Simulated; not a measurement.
YSi₂Ru₂:
```yaml
crystal:
  lattice:
    - [-2.08929, 2.08929, 4.79601]
    - [2.08929, -2.08929, 4.79601]
    - [2.08929, 2.08929, -4.79601]
  atoms:
    - { symbol: Y, position: [0.00000, 0.00000, 0.00000] }
    - { symbol: Ru, position: [0.75000, 0.25000, 0.50000] }
    - { symbol: Ru, position: [0.25000, 0.75000, 0.50000] }
    - { symbol: Si, position: [0.36820, 0.36820, 0.00000] }
    - { symbol: Si, position: [0.63180, 0.63180, 0.00000] }
```

Relaxed with PBE. Special points in fractions of this cell's reciprocal vectors: Γ (0.000, 0.000, 0.000); X (0.000, 0.000, 0.500); P (0.250, 0.250, 0.250); N (0.000, 0.500, 0.000); M (0.500, 0.500, -0.500); S (0.297, 0.703, -0.297); S0 (-0.297, 0.297, 0.297); R (-0.095, 0.095, 0.500); G (0.500, 0.500, -0.095).

List the band energies nearest the Fermi level at these points for DFT-PBE with PAW potentials.

In eV from the Fermi level; about four levels below and three above (degenerate sets whole), none deeper than 8.9 eV; points with the same levels are listed once.

```
k                    below           above
-  -----------------------  --------------
Γ  -0.45 -0.33 -0.33 -0.19  0.08 1.44 3.03
X  -0.79 -0.65 -0.54 -0.42  1.77 1.99 3.75
P  -0.64 -0.64 -0.62 -0.57  1.90 1.90 3.38
N  -1.79 -1.68 -0.74 -0.21  0.93 2.92 3.11
M  -2.31 -2.19 -2.19 -0.07  0.42 0.42 1.33
S  -1.75 -1.46 -1.42 -1.37  1.14 1.29 2.05
R  -1.92 -1.24 -0.66 -0.35  0.50 1.78 2.06
```

Space group I4/mmm. The workflow started from an entry of the Crystallography Open Database (COD). Its standing as an ambient phase is unchecked. The PBE relaxation kept the symmetry of its start; whether a distortion lowers the energy is not shown. No spin polarisation was allowed. Spin–orbit coupling is left out wherever it is not named.

Potentials: the later of the program's two PAW sets.
